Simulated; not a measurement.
**Which arrangement of a defect in corundum Al2O3 is lowest?**

Calculated with an electronic-structure code (density functional theory, PAW, plane waves); no spin–orbit coupling unless a column names it. Supercell Al48O72Be, charge +2, a = 9.548 Å, b = 9.548 Å, c = 13.014 Å, α = 90.00°, β = 90.00°, γ = 120.00°, the single k point (¼, ¼, ¼) without its symmetry partners. All starts hold the same atoms, so total energies compare directly. Each was relaxed with PBEsol in a fixed cell; other functionals are single points on PBEsol atoms.

Starts (places in fractions of the cell):
- start 1: Be started midway between two neighbours at (0.493, 0.583, 0.616)
- start 2: Be started in the widest void at (0.496, 0.490, 0.500)
- start 3: an added Be started as a split pair with an Al atom at (0.500, 0.500, 0.352)
- start 4: Be started on an O site and O started in the widest void, 1.93 Å apart on the ideal sites at (0.680, 0.514, 0.583; 0.672, 0.343, 0.667)
- start 5: Be started at a second open point at (0.502, 0.478, 0.507)
- start 6: Be started on an Al site and Al started in the widest void, 2.69 Å apart on the ideal sites at (0.500, 0.500, 0.352; 0.339, 0.176, 0.333)
- start 7: an added Be started as a split pair with an O atom at (0.680, 0.514, 0.583)

**Question.** Which start is likely to end lowest, and by about how much?

**Answer.** PBEsol: start 1, start 2, start 3, start 4, start 5 (one structure), by 0.45 eV over the next; r²SCAN: start 1, start 2, start 3, start 4, start 5 (one structure), by 0.43 eV over the next.

| start | PBEsol energy above the lowest (eV) | r²SCAN energy above the lowest (eV) | moment (μB; PBEsol, r²SCAN) | nearest atoms at the end (Å) |
| --- | --- | --- | --- | --- |
| start 1 | 0.00 | 0.00 | 0 (no spin) | O 1.84, O 1.84, O 1.84, O 1.85 |
| start 2 | 0.00 | 0.00 | 0 (no spin) | O 1.84, O 1.84, O 1.84, O 1.84 |
| start 3 | 0.00 | 0.00 | 0 (no spin) | O 1.81, O 1.82, O 1.83, O 1.85 |
| start 4 | 0.00 | 0.00 | 0 (no spin) | O 1.83, O 1.84, O 1.84, O 1.85 |
| start 5 | 0.00 | 0.00 | 0 (no spin) | O 1.84, O 1.84, O 1.84, O 1.84 |
| start 6 | 1.70 | 1.64 | 0 (no spin) | O 1.60, O 1.62, O 1.71, O 2.34 |
| start 7 | 0.45 | 0.43 | 0 (no spin) | O 1.62, O 1.62, O 1.62, Al 2.19 |

The functionals agree on the lowest. By r²SCAN the Boltzmann weight of the second against the lowest is about 0.007 at 1000 K, before site counts and vibrations. In start 1, start 3, start 4, start 7 an atom moved over 1.2 Å, so the end is another structure than the start's name says.

Nearest atoms count from the first placed atom, else from the first vacant site. Each end is a point of small forces, not tested as a minimum, and a lower structure may exist that no start reached.

Timing: 14 timed runs behind this (inputs of 121 atoms) needed 9 s to 1.7 min of wall time each (median 27 s), on one NVIDIA H100 GPU, with 2 threads of AMD EPYC 7R13. Among them: r2SCAN single point (7 runs), 9 to 29 s each; PBEsol relaxation (4 runs), 23 to 58 s each. Launch command of the longest: `dft run in.yaml --threads 2 --pin off --max-ram 30400MiB --runs-dir r --events-out ev --progress --plain --backend cuda --devices 0, --max-vram 18GiB`. This isn't a like-for-like benchmark. The hosts were shared, and the program was a development build.
